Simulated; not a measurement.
AlRu (CsCl type) was relaxed and computed twice (plane waves, PAW), once with PBE and once with PBEsol.

|  | run 1 | run 2 |
|---|---|---|
| cell | a = 2.976 Å, b = 2.976 Å, c = 2.976 Å, α = 90.00°, β = 90.00°, γ = 90.00° | a = 3.004 Å, b = 3.004 Å, c = 3.004 Å, α = 90.00°, β = 90.00°, γ = 90.00° |
| ΔH_f (eV/atom) | -0.63 | -0.64 |
| B₀ by P(V) fit (GPa) | 219 | 203 |

**Question.** Which run used which functional?

**Answer.** Run 1 is PBEsol, run 2 is PBE.

All cells were relaxed under the symmetry of their starts (and spin orders); stability against distortions was not tested throughout. Rows with no word on spin ran without spin polarisation. Scalar-relativistic: spin–orbit coupling is off unless named, which matters more the heavier the elements.

Potentials: the earlier of the program's two PAW sets. The files were generated under PBE; for other functionals the program regenerates the frozen cores, and for LDA and PBEsol the local potential too.

The program is a plane-wave DFT code.

Formation energies count from the lowest solids of the elements computed at the same level, not from gases.
